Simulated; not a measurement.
Ba2HfO4 in space group I4/mmm (No. 139; Ba on 4e, Hf on 2a, O on 4c, O on 4e), PBEsol (plane waves, PAW), all energies at zero smearing, with the estimated change up to a 700 eV cutoff added, with one set of potentials and settings (totals compare only within such a set). Cell of 7 atoms (2 Ba, 1 Hf, 4 O): -29578.912 eV.

```json
[
 {"element": "Ba", "reference phase": "Im-3m, 1 atoms in the cell", "E (eV/atom)": "-5862.6098"},
 {"element": "Hf", "reference phase": "P6_3/mmc, 2 atoms in the cell", "E (eV/atom)": "-15598.0268"},
 {"element": "O", "reference phase": "C2/m, 4 atoms in the cell, spin-polarised", "E (eV/atom)": "-558.3554"}
]
```

Formation energy per atom, worked out: (-29578.912 − 2×(-5862.6098) − 1×(-15598.0268) − 4×(-558.3554))/7 = -3.178 eV/atom (-307 kJ per mol of atoms), at 0 K, without zero-point energy or fitted corrections.

The workflow started from a Materials Project entry (that database holds measured and hypothetical structures alike); the Crystallography Open Database copy checked does not list it. Whether it is the stable phase at ambient conditions was not checked. Symmetry was held in the PBEsol relaxation; whether a distortion lowers the energy is not shown. The run is not spin-polarised. The references are the lowest solids computed at this level, not always the standard phases (solids in place of the gases). Spin–orbit coupling is left out wherever it is not named.

Potentials: the later of the program's two PAW sets.
